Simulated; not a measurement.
## How the vibrations of In2O change with volume

All numbers below come from DFT PBEsol, scalar-relativistic, plane waves, PAW. Plane waves to 420 eV; Γ-centred k mesh 12×12×4; Fermi-Dirac smearing of 0.15 eV. No spin polarisation. Phonons by linear response, acoustic sum rule imposed.

The cell, relaxed at this level:
Space group P-3m1 (No. 164). a = 3.354 Å, b = 3.354 Å, c = 12.453 Å, α = 90.00°, β = 90.00°, γ = 120.00°
| atom | site | symmetry | x | y | z |
| --- | --- | --- | --- | --- | --- |
| In | 2c | 3m. | 0.0000 | 0.0000 | 0.3829 |
| In | 2d | 3m. | 0.6667 | 0.3333 | 0.1140 |
| O | 2d | 3m. | 0.6667 | 0.3333 | 0.3037 |

The cell was built by swapping an element in a database structure (itself possibly hypothetical) and relaxing; it need not be the stable form of this composition. In a metal, frequencies depend on the k mesh and the smearing, soft modes most. A semilocal functional can close a gap that the real compound has.

Cells at 0.98 and 1.02 times the equilibrium volume were relaxed in shape and atoms as far as symmetry leaves them free; γ = −d ln ν / d ln V, modes matched by rank.

(1) Give the optical frequencies at Γ (cm⁻¹) at the three volumes and the mode Grüneisen parameters.

(2) What pressures hold the two strained cells, and what bulk modulus follows?

Answers

(1)
```tsv
0.98 V	V	1.02 V	γ	degeneracy
25	26	26	-0.20	2
38	38	39	-0.57	2
46	46	47	-0.79	2
91	87	83	2.27	1
116	110	104	2.58	1
142	136	129	2.37	1
331	319	308	1.74	1
342	333	325	1.29	1
354	351	348	0.39	2
356	353	350	0.42	2
```

(2) 1.06 GPa at 0.98 V and -0.95 GPa at 1.02 V, so B = −dP/d ln V ≈ 50 GPa.

Wall times, where recorded: PBEsol cell relaxation (6 atoms), 53 s on 2 threads of Intel Xeon Platinum 8375C (Ice Lake); PBEsol fixed-volume relaxation (2 runs, 6 atoms), 61 to 80 s each on 2 threads of Arm Neoverse V2; PBEsol phonon run (3 runs), 4.7 to 5 min each on 2 threads of Arm Neoverse V2. The times give a sense of scale, and aren't a controlled comparison. The hosts were shared with other jobs. The program was a development build.
